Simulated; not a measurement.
A starting guess for EuO:

```
CELL_PARAMETERS angstrom
      0.00000     2.44475     2.44475
      2.44475     0.00000     2.44475
      2.44475     2.44475     0.00000
ATOMIC_POSITIONS crystal
  O  0.00000 0.00000 0.00000
  Eu 0.50000 0.50000 0.50000
```
Starting moments (μB, in the order of the atoms O Eu): 0.0 7.0.

### Question
What pressure does the unnamed program at the PBEsol level (PAW) find here?

### Answer
5.9 GPa.

### Question
Cell and atoms are relaxed under the start's symmetry. What changes?

### Answer
The volume grows by 4.6 % and the energy changes by -12 meV/atom; space group Fm-3m. Structure at the end of this first relaxation, on a coarse k-mesh:
```
CELL_PARAMETERS angstrom
      0.00000     2.48153     2.48153
      2.48153     0.00000     2.48153
      2.48153     2.48153     0.00000
ATOMIC_POSITIONS crystal
  O  0.00000 0.00000 0.00000
  Eu 0.50000 0.50000 0.50000
```

Symmetry was held in the PBEsol relaxation. The runs shown start from the moments given; the last run of the workflow is ferromagnetic, chosen from 3 collinear starts compared on coarse meshes (ties went to the first, and starts can fall back to one state), not a proven ground state. Textbook magnetic order: ferromagnetic. The 4f shell is in the valence, and the state reached may lie above the lowest one. No Hubbard U is applied. Scalar-relativistic: spin–orbit coupling is off unless named, which matters more the heavier the elements.

Potentials: the later of the program's two PAW sets.
